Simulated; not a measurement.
The relaxed structure here is a generated cell of Pd: the first start was made by a random draw of sites in a space group, and the end was not matched to a known phase here, so it may be hypothetical. Known forms of Pd include space group No. 225.

A relaxed structure of Pd. Method: PBEsol (plane waves to 420 eV, PAW, scalar-relativistic).

```cif
data_Pd
_chemical_formula_sum 'Pd1'
_space_group_name_H-M_alt 'P 1'
_space_group_IT_number 1
_cell_length_a 2.67102
_cell_length_b 2.67102
_cell_length_c 2.67102
_cell_angle_alpha 109.471
_cell_angle_beta 109.471
_cell_angle_gamma 109.471
loop_
_space_group_symop_operation_xyz
  'x, y, z'
loop_
_atom_site_label
_atom_site_type_symbol
_atom_site_fract_x
_atom_site_fract_y
_atom_site_fract_z
_atom_site_occupancy
Pd1 Pd 0.00000 0.00000 0.00000 1
```

### Question
Find the space group and the Wyckoff positions (tolerance 0.01 Å).

### Answer
Space group Im-3m (No. 229); a = b = c = 3.084 Å, α = β = γ = 90.00°

```
atom  site  symmetry       x       y       z
----  ----  --------  ------  ------  ------
Pd      2a      m-3m  0.0000  0.0000  0.0000
```

This is the bcc (W type).

### Question
Give the shortest distances between elements (the closest pairs, up to four, under 3.6 Å).

### Answer
Pd–Pd 2.67 Å.

```json
{
  "volume_per_atom": "14.67 Å³",
  "band_gap": "no gap (metallic)",
  "Density of states at the Fermi level": "about 1.3 states/eV/atom (0.05 eV Fermi–Dirac broadening, 21×21×21 k-mesh)"
}
```

The run was not spin-polarised, so magnetic order was not tested.

The run could not lose the symmetry of its start: the end is stationary, and may be a saddle point rather than a minimum.
